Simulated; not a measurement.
Input file for the program:

Input:
```yaml
crystal:
  lattice:
    - [0.0, 2.9998738662, 2.9998738662]
    - [2.9998738662, 0.0, 2.9998738662]
    - [2.9998738662, 2.9998738662, 0.0]
  atoms:
    - { symbol: Pb, position: [0.0, 0.0, 0.0] }
    - { symbol: F, position: [0.75, 0.75, 0.75] }
    - { symbol: F, position: [0.25, 0.25, 0.25] }
kpoints:
  mp_grid: { grid: [8, 8, 8] }
basis: { xc_grid: 2 }
hamiltonian:
  xc: pbe
  pseudopotentials: { kind: paw }
scf:
  occupations: { method: gaussian, width: 0.01 }
relax:
  f_tol: 0.01
  max_steps: 60
  cell: { stress_tol: 0.015 }
output: { eigenvalues: true }
```

Output (shortened):

```
Pseudopotential: Pb, paw, valence charge 14
Pseudopotential: F, paw, valence charge 7
Functional definition: PBE
Crystal: 3 atoms, lattice volume = 53.993 Å³
Basis set: ecut = 420 eV, 1067 PW (Γ), exchange–correlation on 60×60×60 points (8 copies of the dense FFT grid, shifted against one another)
Bands: 18, of which v1, the nominal top of the filled ones, is band 14 counted from 1 (13 counted from 0)
Symmetry: 48 space group operations
Space group: Fm-3m (ITA 225), of the structure as read, at distance tolerance 3.8e-5 Å
k-points: 29 of 512
SCF iter   1: F=—  HF=-13524.711548 eV  |F-HF|=—  |Δ(HF+E_count)|=         —  Δρ=4.31e-4  dr2=3.58e-5  ethr=1.77e-3  ⟨swp⟩=6.0  Hψ=2562  notcnv=0
preconditioner: auto → none
SCF iter   2: F=—  HF=-13524.711598 eV  |F-HF|=—  |Δ(HF+E_count)|=   5.00e-5  Δρ=3.12e-4  dr2=1.76e-5  ethr=1.28e-7  ⟨swp⟩=3.1  Hψ=1653  notcnv=0
SCF iter   3: F=—  HF=-13524.711631 eV  |F-HF|=—  |Δ(HF+E_count)|=   3.29e-5  Δρ=1.58e-4  dr2=2.35e-6  ethr=6.28e-8  ⟨swp⟩=2.0  Hψ=736  notcnv=0
SCF iter   4: F=—  HF=-13524.711674 eV  |F-HF|=—  |Δ(HF+E_count)|=   4.29e-5  Δρ=8.23e-5  dr2=2.45e-6  ethr=8.38e-9  ⟨swp⟩=2.0  Hψ=1044  notcnv=0
SCF iter   5: F=—  HF=-13524.711673 eV  |F-HF|=—  |Δ(HF+E_count)|=   8.53e-7  Δρ=1.96e-5  dr2=1.45e-7  ethr=8.38e-9  ⟨swp⟩=2.0  Hψ=866  notcnv=0
SCF iter   6: F=-13524.711673 eV  HF=-13524.711673 eV  |F-HF|=3.49e-9  |Δ(HF+E_count)|=   7.52e-8  Δρ=1.99e-6  dr2=4.58e-10  ethr=3.57e-10  ⟨swp⟩=5.0  Hψ=2091  notcnv=0
SCF 1 converged in 6 iterations: F = -13524.711673 eV  dr2 = 4.58e-10
relax step   1: F+E_penalty+E_count = -13524.71167282 eV  Δ(F+E_penalty+E_count) = +0.000e0 eV  max|allowed force component| = 1.156e-17 eV/Å  Δτ_max = 0.0000 Å  P = +0.034 GPa  Ω = 53.993 Å³  (6 SCF iters, dr2 threshold 1.00e-7 eV, accepted)
Crystal: 3 atoms, lattice volume = 54.041 Å³
iter 1 solved again at ethr=1.37e-8 eV; its pass at ethr=3.10e-3 eV (dr2=3.84e-6 eV) is discarded
SCF iter   1: F=—  HF=-13524.711573 eV  |F-HF|=—  |Δ(HF+E_count)|=         —  Δρ=5.19e-5  dr2=2.55e-6  ethr=1.37e-8  ⟨swp⟩=2.2  Hψ=2956  notcnv=0
preconditioner: auto → none
SCF iter   2: F=—  HF=-13524.711537 eV  |F-HF|=—  |Δ(HF+E_count)|=   3.68e-5  Δρ=5.00e-5  dr2=7.36e-7  ethr=9.11e-9  ⟨swp⟩=2.0  Hψ=832  notcnv=0
SCF iter   3: F=—  HF=-13524.711537 eV  |F-HF|=—  |Δ(HF+E_count)|=   1.38e-7  Δρ=1.66e-5  dr2=1.40e-7  ethr=2.63e-9  ⟨swp⟩=2.0  Hψ=928  notcnv=0
SCF iter   4: F=—  HF=-13524.711537 eV  |F-HF|=—  |Δ(HF+E_count)|=   2.28e-8  Δρ=5.36e-6  dr2=2.12e-8  ethr=5.00e-10  ⟨swp⟩=1.2  Hψ=570  notcnv=0
SCF iter   5: F=-13524.711537 eV  HF=-13524.711537 eV  |F-HF|=6.73e-11  |Δ(HF+E_count)|=   2.54e-9  Δρ=1.33e-6  dr2=1.09e-9  ethr=1.02e-11  ⟨swp⟩=2.9  Hψ=1948  notcnv=0
SCF 2 converged in 5 iterations: F = -13524.711537 eV  dr2 = 1.09e-9
relax step   2: F+E_penalty+E_count = -13524.71153652 eV  Δ(F+E_penalty+E_count) = +1.363e-4 eV  max|allowed force component| = 5.166e-17 eV/Å  Δτ_max = 0.0000 Å  P = -0.031 GPa  Ω = 54.041 Å³  energy of the carried Pulay correction = -1.367e-4 eV  (5 SCF …
Crystal: 3 atoms, lattice volume = 54.018 Å³
iter 1 solved again at ethr=2.99e-9 eV; its pass at ethr=3.10e-3 eV (dr2=8.37e-7 eV) is discarded
SCF iter   1: F=—  HF=-13524.711639 eV  |F-HF|=—  |Δ(HF+E_count)|=         —  Δρ=2.40e-5  dr2=5.43e-7  ethr=2.99e-9  ⟨swp⟩=2.2  Hψ=2957  notcnv=0
preconditioner: auto → none
SCF iter   2: F=—  HF=-13524.711604 eV  |F-HF|=—  |Δ(HF+E_count)|=   3.52e-5  Δρ=2.36e-5  dr2=1.63e-7  ethr=1.94e-9  ⟨swp⟩=2.0  Hψ=866  notcnv=0
SCF iter   3: F=—  HF=-13524.711604 eV  |F-HF|=—  |Δ(HF+E_count)|=   3.26e-8  Δρ=7.33e-6  dr2=2.81e-8  ethr=5.81e-10  ⟨swp⟩=2.0  Hψ=928  notcnv=0
SCF iter   4: F=—  HF=-13524.711604 eV  |F-HF|=—  |Δ(HF+E_count)|=   4.79e-9  Δρ=2.27e-6  dr2=4.22e-9  ethr=1.00e-10  ⟨swp⟩=1.5  Hψ=612  notcnv=0
SCF iter   5: F=-13524.711604 eV  HF=-13524.711604 eV  |F-HF|=3.09e-11  |Δ(HF+E_count)|=  6.18e-10  Δρ=5.80e-7  dr2=2.36e-10  ethr=8.54e-12  ⟨swp⟩=4.0  Hψ=1653  notcnv=0
SCF 3 converged in 5 iterations: F = -13524.711604 eV  dr2 = 2.36e-10
relax step   3: F+E_penalty+E_count = -13524.71160412 eV  Δ(F+E_penalty+E_count) = -6.760e-5 eV  max|allowed force component| = 9.560e-17 eV/Å  Δτ_max = 0.0000 Å  P =  0.000 GPa  Ω = 54.018 Å³  energy of the carried Pulay correction = -7.133e-5 eV  (5 SCF …
Crystal: 3 atoms, lattice volume = 54.018 Å³
iter 1 solved again at ethr=1.27e-8 eV; its pass at ethr=3.10e-3 eV (dr2=3.57e-6 eV) is discarded
SCF iter   1: F=—  HF=-13524.711639 eV  |F-HF|=—  |Δ(HF+E_count)|=         —  Δρ=1.73e-6  dr2=8.54e-10  ethr=1.27e-8  ⟨swp⟩=3.8  Hψ=4268  notcnv=0
preconditioner: auto → none
SCF iter   2: F=—  HF=-13524.711604 eV  |F-HF|=—  |Δ(HF+E_count)|=   3.50e-5  Δρ=1.59e-6  dr2=8.25e-10  ethr=3.05e-12  ⟨swp⟩=3.0  Hψ=1120  notcnv=0
SCF iter   3: F=—  HF=-13524.711604 eV  |F-HF|=—  |Δ(HF+E_count)|=  9.09e-11  Δρ=5.97e-7  dr2=8.89e-11  ethr=2.95e-12  ⟨swp⟩=2.6  Hψ=834  notcnv=0
SCF iter   4: F=—  HF=-13524.711604 eV  |F-HF|=—  |Δ(HF+E_count)|=  8.55e-11  Δρ=2.52e-7  dr2=1.74e-11  ethr=1.00e-12  ⟨swp⟩=1.0  Hψ=522  notcnv=0
SCF iter   5: F=-13524.711604 eV  HF=-13524.711604 eV  |F-HF|=7.28e-12  |Δ(HF+E_count)|=  1.64e-11  Δρ=8.41e-8  dr2=1.97e-12  ethr=1.00e-12  ⟨swp⟩=4.0  Hψ=2331  notcnv=0
SCF 4 converged in 5 iterations: F = -13524.711604 eV  dr2 = 1.97e-12
relax step   4: F+E_penalty+E_count = -13524.71160412 eV  Δ(F+E_penalty+E_count) = -4.002e-11 eV  max|allowed force component| = 1.110e-16 eV/Å  Δτ_max = 0.0000 Å  P = +0.002 GPa  Ω = 54.018 Å³  stress off target by 2.44e-3 GPa  SCF on the basis re-selected …
basis re-selected at this cell: Δ(F+E_penalty+E_count) = -4.002e-11 eV, ΔP = +0.002 GPa vs the last step
the relaxation is at rest under the 48 symmetry operations that the run kept from its start: a minimum is not shown …
SCF converged after 5 iterations
Stability not checked: this state was not tested for a lower state beside it, because too few of the mixer's solves of this state at the end of the SCF gave a …
Free energy (F): -13524.711604 eV
Harris-Foulkes:  -13524.711604 eV  (|F-HF|=7.28e-12)
Internal energy: -13524.711604 eV  (E = F + TS)
E sigma→0 (E₀):  -13524.711604 eV
Fermi energy:    6.683193 eV
--- Per-component energies (eV) ---
  E_band       = -134.402850
  E_kinetic    = 697.363928
  E_local      = -2294.144628  (includes V_loc(G=0)·N_el)
  E_nonlocal   = 496.862613
  E_hartree    = 880.887792
  E_xc         = -381.416612
  E_vxc        = -337.820115  (∫ρ·V_xc dr)
  E_paw        = -10801.637049  (= ΣΔE_a)
  E_vpaw       = -458.444364  (= ΣTr[D̂ρ^β])
  E_aug_tail   = 0.004120  (compensation charges beyond the density's cutoff)
  E_ewald      = -2122.631768
  E_smearing   =  0.000000  (= −TS)
  E_closure    = 0.000000  (closes the sum)
  Σ components = -13524.711604   (vs F -13524.711604, Δ=0.00e0)
  [band-id]    e_kinetic+e_local+e_nonlocal+2·e_hartree+e_vxc+e_vpaw+e_augmentation_tail = -134.402862   (vs E_band -134.402850, Δ=-1.15e-5)
--- Forces (eV/Å), atoms counted from 1 ---
  atom   1  Pb     0.00000000     0.00000000     0.00000000
  atom   2  F      0.00000000     0.00000000     0.00000000
  atom   3  F      0.00000000     0.00000000     0.00000000
  max |Σ_I F_I| component: 2.78e-17 eV/Å
--- Stress (GPa, compression-positive) ---
        0.002442       0.000000       0.000000
        0.000000       0.002442       0.000000
        0.000000       0.000000       0.002442
  P = ⅓ Tr σ = 0.0024 GPa (0.024 kbar)
--- Band table (eV; the first three rows and the last of 29) ---
  k-point 0: bands = ["-16.3377", "-15.7819", "-9.9360", "-9.9360", "-9.9360", "-9.8928", "-9.8928", "-0.1542", "2.2255", "2.2255", "2.2255", "2.7115", "2.7115", "2.7115", "11.2067", "11.2067", "11.2067", "15.0189"]
  k-point 1: bands = ["-16.3108", "-15.8062", "-9.9307", "-9.9307", "-9.9086", "-9.8926", "-9.8926", "-0.3750", "2.1066", "2.1987", "2.1987", "2.6872", "2.6872", "3.0745", "10.6924", "11.3239", "11.3239", "15.8893"]
  k-point 2: bands = ["-16.2401", "-15.8693", "-9.9234", "-9.9234", "-9.8869", "-9.8869", "-9.8444", "-0.8028", "1.9367", "2.1348", "2.1348", "2.6271", "2.6271", "3.7203", "9.9838", "11.6101", "11.6101", "17.1788"]
  k-point 28: bands = ["-16.0396", "-16.0396", "-9.9097", "-9.8841", "-9.8617", "-9.8021", "-9.8021", "-1.6799", "1.0538", "2.0436", "2.0436", "3.0563", "3.1638", "4.4722", "10.4725", "10.4725", "11.8890", "14.6348"]
--- Relaxed structure (3 steps of the walk, 3 accepted, 1 SCFs on fresh bases) ---
  F+E_penalty+E_count = -13524.71160412 eV   max|allowed force component| = 1.110e-16 eV/Å   (the final SCF, on the basis selected at the relaxed cell)
  cell:  # Å, volume = 54.0182 Å³
    - [0.0, 3.0003371853970067, 3.0003371853970067]
    - [3.0003371853970067, 0.0, 3.0003371853970067]
    - [3.0003371853970067, 3.0003371853970067, 0.0]
  atoms:
    - { symbol: Pb, position: [0.0, 0.0, 0.0] }
    - { symbol: F, position: [0.75, 0.75, 0.75] }
    - { symbol: F, position: [0.25, 0.25, 0.25] }
```

Cost: around 8 core-seconds (rough) on shared cores.

The cell was relaxed with PBE under the symmetry of its start. Scalar-relativistic: spin–orbit coupling is off unless named, which matters more the heavier the elements.

Potentials: the later of the program's two PAW sets.

The program is a plane-wave DFT code.
